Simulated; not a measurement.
Input and command of a calculation (plane waves; scalar-relativistic PAW potentials unless the input names others):

```yaml
crystal:
  lattice:
    - [6.2417024619, 0.0, 0.0]
    - [0.0, 7.0171123412, 0.0]
    - [0.0, 0.0, 6.9824399292]
  atoms:
    - { symbol: P, position: [0.9975365342, 0.4984785204, 0.7650321826] }
    - { symbol: P, position: [0.4826405665, 0.9687219378, 0.666324924] }
    - { symbol: P, position: [0.9614620524, 0.4675538073, 0.15035604] }
    - { symbol: P, position: [0.4444092572, 0.9520647972, 0.2822237374] }
    - { symbol: P, position: [0.2649427572, 0.3409987175, 0.4705633276] }
    - { symbol: P, position: [0.7653160306, 0.1111913405, 0.9698251876] }
    - { symbol: P, position: [0.6708430145, 0.6054356407, 0.4888715977] }
    - { symbol: P, position: [0.18167907, 0.8237955532, 0.9827909688] }
    - { symbol: "N", position: [0.1338032973, 0.3763955617, 0.659434265] }
    - { symbol: "N", position: [0.6891867065, 0.1037452119, 0.7374565792] }
    - { symbol: "N", position: [0.8255084766, 0.6393557946, 0.6750761828] }
    - { symbol: "N", position: [0.2894050421, 0.8791848651, 0.7848495607] }
    - { symbol: "N", position: [0.7484827785, 0.5380813652, 0.2719839125] }
    - { symbol: "N", position: [0.2932048073, 0.7876906301, 0.1923499872] }
    - { symbol: "N", position: [0.1774910132, 0.3985909958, 0.2639187754] }
    - { symbol: "N", position: [0.5983980064, 0.0798726251, 0.1580799526] }
    - { symbol: "N", position: [0.3657825183, 0.1197431177, 0.4577190297] }
    - { symbol: "N", position: [0.8509630699, 0.3367562617, 0.9606878874] }
    - { symbol: "N", position: [0.1189054051, 0.5736365017, 0.9608049663] }
    - { symbol: "N", position: [0.5085359031, 0.8167216687, 0.4865762618] }
    - { symbol: O, position: [0.4846323281, 0.4476690548, 0.5228349534] }
    - { symbol: O, position: [0.9581745189, 0.9307308201, 0.0120341831] }
kpoints:
  mp_grid: { grid: [4, 4, 4] }
hamiltonian:
  xc: lda
scf:
  occupations: { method: fermi_dirac, width: 0.1293 }
output:
  forces: true
  eigenvalues: true
  stress: true
```

```bash
dft run input.yaml --threads 4 --pin off --max-ram 9216MiB --backend cpu --events-out ev --progress --plain --runs-dir out
```

Abridged log:
```
band count auto-derived: 79 (N_el = 112.0; filled up to band 56; 78 by the electrons, moments and atoms)
Pseudopotentials: kind: paw
Pseudopotential: P, paw, valence charge 5, recommended cutoff 420 eV (normal)
Pseudopotential: N, paw, valence charge 5, recommended cutoff 420 eV (normal)
Pseudopotential: O, paw, valence charge 6, recommended cutoff 420 eV (normal)
Functional definition: SPW92
Crystal: 22 atoms, lattice volume = 305.822 Å³
Basis set: ecut = 420 eV, 6021 PW (Γ)
Bands: 79, of which v1, the nominal top of the filled ones, is band 56 counted from 1 (55 counted from 0)
Symmetry: 1 space group operations
Space group: P1 (ITA 1), of the structure as read, at distance tolerance 6.7e-5 Å
k-points: 36 of 64 (time reversal used)
Initial density: superposition of atomic densities (neutral atoms: chi_scale 0, normalization atom), corrected by the library's trained network
Initial wavefunctions: pseudopotential atomic-orbital guess
Functional: x = slater, c = lda
SCF iter   1: F=—  HF=-11408.052658 eV  |F-HF|=—  |Δ(HF+E_count)|=         —  Δρ=1.19e-2  dr2=4.47e-1  ethr=1.77e-3  ⟨swp⟩=10.1  Hψ=17841  notcnv=0  defer=35
SCF iter   2: F=—  HF=-11407.942014 eV  |F-HF|=—  |Δ(HF+E_count)|=   1.11e-1  Δρ=4.14e-3  dr2=2.72e-2  ethr=3.99e-4  ⟨swp⟩=2.2  Hψ=5132  notcnv=0  defer=276
SCF iter   3: F=—  HF=-11407.936845 eV  |F-HF|=—  |Δ(HF+E_count)|=   5.17e-3  Δρ=2.02e-3  dr2=9.39e-3  ethr=2.43e-5  ⟨swp⟩=3.0  Hψ=4737  notcnv=0  defer=276
SCF iter   4: F=—  HF=-11407.935117 eV  |F-HF|=—  |Δ(HF+E_count)|=   1.73e-3  Δρ=7.24e-4  dr2=1.82e-3  ethr=8.38e-6  ⟨swp⟩=3.0  Hψ=4367  notcnv=0  defer=276
SCF iter   5: F=—  HF=-11407.934813 eV  |F-HF|=—  |Δ(HF+E_count)|=   3.04e-4  Δρ=2.14e-4  dr2=1.85e-4  ethr=1.62e-6  ⟨swp⟩=2.3  Hψ=4354  notcnv=0  defer=276
SCF iter   6: F=—  HF=-11407.934857 eV  |F-HF|=—  |Δ(HF+E_count)|=   4.32e-5  Δρ=9.79e-5  dr2=3.74e-5  ethr=1.65e-7  ⟨swp⟩=3.2  Hψ=5925  notcnv=0  defer=276
SCF iter   7: F=—  HF=-11407.935041 eV  |F-HF|=—  |Δ(HF+E_count)|=   1.85e-4  Δρ=3.63e-5  dr2=5.04e-6  ethr=3.34e-8  ⟨swp⟩=2.0  Hψ=4341  notcnv=0  defer=249
SCF iter   8: F=—  HF=-11407.935044 eV  |F-HF|=—  |Δ(HF+E_count)|=   2.35e-6  Δρ=1.22e-5  dr2=6.77e-7  ethr=4.50e-9  ⟨swp⟩=2.6  Hψ=4977  notcnv=0  defer=242
SCF iter   9: F=—  HF=-11407.935044 eV  |F-HF|=—  |Δ(HF+E_count)|=   6.66e-7  Δρ=6.92e-6  dr2=1.75e-7  ethr=8.93e-11  ⟨swp⟩=17.3  Hψ=17232  notcnv=0
SCF iter  10: F=-11407.935044 eV  HF=-11407.935044 eV  |F-HF|=2.61e-9  |Δ(HF+E_count)|=   4.46e-8  Δρ=2.79e-6  dr2=2.90e-8  ethr=8.93e-11  ⟨swp⟩=5.5  Hψ=9637  notcnv=0
SCF 1 converged in 10 iterations: F = -11407.935044 eV  dr2 = 2.90e-8
SCF converged after 10 iterations
Free energy (F): -11407.935044 eV
Harris-Foulkes:  -11407.935044 eV  (|F-HF|=2.61e-9)
Internal energy: -11407.935030 eV  (E = F + TS)
E sigma→0 (E₀):  -11407.935037 eV
Entropy (-TS):   -0.000014 eV (-0.001 meV/atom)
Fermi energy:    5.425216 eV
--- Forces (eV/Å), atoms counted from 1 ---
  atom   1  P     -6.00454293     2.75487280     5.24976253
  atom   2  P     -0.46326647     2.65787732    -0.98970312
  atom   3  P      0.65282194    -0.57835999     0.80476076
  atom   4  P     -0.56318234     0.44311714     1.77655539
  atom   5  P      1.10367421    -0.96106464    -1.99356014
  atom   6  P     -1.69000225    -0.58583502    -0.30778535
  atom   7  P     -0.77631625    -0.05092777    -1.35641845
  atom   8  P     -0.03344420    -2.09895951     0.58272276
  atom   9  N      4.57427196    -5.13575797    -4.99834743
  atom  10  N     -1.79138168    -2.41603900     1.98233057
  atom  11  N     -1.19333808    -0.70942303    -1.28982572
  atom  12  N      0.77108623     0.53575912     1.09468472
  atom  13  N      1.59539261     0.76601780     0.68798160
  atom  14  N      0.02433811     2.66337084    -1.56167822
  atom  15  N     -1.50829527    -0.45081466     0.88341624
  atom  16  N      2.35131283     0.05966540    -2.79084846
  atom  17  N     -0.16531655    -1.67072148     1.34857389
  atom  18  N      1.33508343    -0.17266371     1.44424781
  atom  19  N     -1.83380654     3.63044525     0.67086594
  atom  20  N      3.24700556    -1.45914398    -1.33196961
  atom  21  O      1.15110662     1.36993787     0.35965760
  atom  22  O     -0.78322626     1.40870547    -0.26543096
--- Stress (GPa, compression-positive) ---
      -13.507725      -1.087999      -1.422731
       -1.087999     -11.901277       4.106187
       -1.422731       4.106187     -14.677002
  P = ⅓ Tr σ = -13.3620 GPa (-133.620 kbar)
```

Apart from outputs and empty bands, the input differs from a reference run on usual settings in hamiltonian.xc: "pbe" → "lda"; basis.ecutwfc: 420 → not typed. The reference, at the same geometry (not necessarily relaxed), gave pressure -6.84 GPa, largest force 8.787 eV/Å, gap on the mesh 3.19 eV. This run converged in 10 SCF iterations (reference: 9) with a total energy on another zero, pressure -13.36 GPa, largest force 8.502 eV/Å, gap on the mesh 3.12 eV.

Time: 35 s on 4 threads of Arm Neoverse V1, with other jobs on the host, peak memory 1.2 GiB.